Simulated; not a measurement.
MoS2 under strain: ⁹⁷Mo NMR of the central transition

Cell: a structure deposited in the COD, relaxed with PBE at fixed cell and then changed (z compressed by 1 %, ions relaxed).

```
Mo S
1.0
     3.14000    0.00000    0.00000
    -1.57000    2.71932    0.00000
     0.00000    0.00000   12.40470
Mo S
2 4
Direct
  0.33333 0.66667 0.25000
  0.66667 0.33333 0.75000
  0.33333 0.66667 0.62328
  0.66667 0.33333 0.12328
  0.33333 0.66667 0.87672
  0.66667 0.33333 0.37672
```

Atom numbers follow the list; atoms alike are taken as one site, whose name carries the number of the first.

Computed with an electronic-structure code: DFT, PBE, plane waves and PAW, scalar-relativistic, collinear spin, 420 eV cutoff, Γ-centred 16×16×4 k-points, Fermi–Dirac smearing 0.02 eV. Start moments as typed (μB): 2 on each Mo, none on the rest.

⁹⁷Mo has I = 5/2 and Q = 255.0 mb (Pyykkö 2018); at 35.2 T its Larmor frequency is ν₀ = 100.2 MHz (from the bare nuclear moment; shielding lowers the observed one by a per cent or two). Only the quadrupole interaction is simulated: positions count from each site's isotropic chemical shift, and shift anisotropy, dipolar and J coupling are left out.

Simulated pattern of one Mo site (static powder, Gaussian broadening 10 kHz):

| offset (kHz) | height |
| --- | --- |
| -427.3 | 0 |
| -397.6 | 97 |
| -368.0 | 100 |
| -338.3 | 66 |
| -308.6 | 54 |
| -278.9 | 47 |
| -249.2 | 43 |
| -219.5 | 40 |
| -189.9 | 38 |
| -160.2 | 37 |
| -130.5 | 35 |
| -100.8 | 36 |
| -71.1 | 34 |
| -41.5 | 34 |
| -11.8 | 34 |
| 17.9 | 27 |
| 47.6 | 28 |
| 77.3 | 30 |
| 107.0 | 33 |
| 136.6 | 38 |
| 166.3 | 46 |
| 196.0 | 71 |
| 225.7 | 69 |
| 255.4 | 0 |

(1) Which |C_Q| and η does the pattern imply?

Answers

(1) The pattern spans 614 kHz before broadening and its centre of gravity is at -118 kHz, which fixes P_Q; the places of the horns and steps fix η. That gives P_Q = 44.4 MHz, |C_Q| = 44.4 MHz and η = 0.00. The sign of C_Q can't be read from the pattern.

An axis of threefold or higher order runs through Mo, so V_zz lies along it and η is zero.

Without spin–orbit coupling (the program notes it for Mo) the gradients can shift by some per cent, and by up to a factor of two, as the program warns. The start moments die out, and the run ends without spin.

The relaxation (4 steps) took 33 s of wall time (33 s of CPU time) and 0.86 GiB at its peak, on 1 thread of AMD EPYC 9R45 (Zen 5) (x86_64; 16 cores open to the job, memory cap 3.0 GiB, no GPU), a shared host with a load of 0.2 a core.
